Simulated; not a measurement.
CaO (rock salt, Fm-3m) under volume change, PBE (plane waves, PAW), scaled uniformly.

```csv
V (Å³/atom),E − E(relaxed) (meV/atom),P (GPa),gap on the k-mesh (eV)
12.823,44.5,12.21,3.62
13.246,18.7,7.47,3.64
13.669,4.4,3.43,3.65
14.092,0.0,0.00,3.66
14.514,4.0,-2.92,3.66
14.937,15.1,-5.41,3.66
15.360,32.2,-7.53,3.66
```

### Question
What does a third-order Birch–Murnaghan fit give for V₀, B₀ and B′?

### Answer
V₀ = 14.09 Å³/atom, B₀ = 105 GPa, B′ = 4.3.

The PBE relaxation kept the symmetry of its start.

Potentials: the later of the program's two PAW sets.
